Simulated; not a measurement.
ZrCl4:
```cif
data_Cl8Zr2
_chemical_formula_sum 'Zr2 Cl8'
_space_group_name_H-M_alt 'P 1'
_space_group_IT_number 1
_cell_length_a 6.14400
_cell_length_b 7.14678
_cell_length_c 6.07515
_cell_angle_alpha 90.000
_cell_angle_beta 109.177
_cell_angle_gamma 90.000
loop_
_space_group_symop_operation_xyz
  'x, y, z'
loop_
_atom_site_label
_atom_site_type_symbol
_atom_site_fract_x
_atom_site_fract_y
_atom_site_fract_z
_atom_site_occupancy
Zr1 Zr 0.00000 0.83105 0.75000 1
Zr2 Zr 0.00000 0.16895 0.25000 1
Cl1 Cl 0.73711 0.37300 0.00952 1
Cl2 Cl 0.26289 0.62700 0.99048 1
Cl3 Cl 0.26289 0.37300 0.49048 1
Cl4 Cl 0.73711 0.62700 0.50952 1
Cl5 Cl 0.23461 0.88939 0.49596 1
Cl6 Cl 0.76539 0.11061 0.50404 1
Cl7 Cl 0.76539 0.88939 0.00404 1
Cl8 Cl 0.23461 0.11061 0.99596 1
```

Relaxed with LDA.

Task: Give the optical modes at the zone centre with their infrared activity from DFPT, the unnamed program at the LDA level (PAW).

Result: Transverse frequencies, without the LO–TO term; a row sums one degenerate level.

```csv
ω (cm⁻¹),degeneracy,IR ((D/Å)²/amu),activity,symmetry
44,1,0.00,IR-inactive,Bg
49,1,0.28,IR,Bu
78,1,0.00,IR-inactive,Bg
79,1,0.00,IR-inactive,Ag
83,1,0.01,IR,Au
89,1,1.13,IR,Bu
90,1,0.00,IR-inactive,Bg
92,1,0.00,IR-inactive,Ag
105,1,0.00,IR-inactive,Bg
115,1,2.77,IR,Bu
119,1,0.60,IR,Au
128,1,0.00,IR-inactive,Ag
134,1,0.00,IR-inactive,Ag
140,1,0.00,IR-inactive,Bg
149,1,0.10,IR,Au
197,1,4.58,IR,Bu
211,1,0.00,IR-inactive,Bg
228,1,0.00,IR-inactive,Ag
229,1,1.72,IR,Au
287,1,0.00,IR-inactive,Ag
292,1,14.12,IR,Bu
295,1,5.57,IR,Au
311,1,0.00,IR-inactive,Bg
383,1,8.42,IR,Au
395,1,0.00,IR-inactive,Bg
397,1,12.48,IR,Bu
404,1,0.00,IR-inactive,Ag
```

Task: How high does the top mode go among those that the LO–TO term moves?

Result: 418 cm⁻¹ for q along x, 412 cm⁻¹ for q along y, 422 cm⁻¹ for q along z.

Space group P2/c. The workflow started from a Materials Project entry (that database holds measured and hypothetical structures alike); the Crystallography Open Database files this formula in space group No. 13, but the cells were not matched. Whether it is the stable phase at ambient conditions was not checked. The LDA relaxation kept the symmetry of its start; whether a distortion lowers the energy is not shown. No spin polarisation was allowed. A crystal of weakly bound chains computed without a dispersion correction: the cell and the soft elastic constants depend strongly on that.

Potentials: the earlier of the program's two PAW sets. The files were generated under PBE; for other functionals the program regenerates the frozen cores, and for LDA and PBEsol the local potential too.
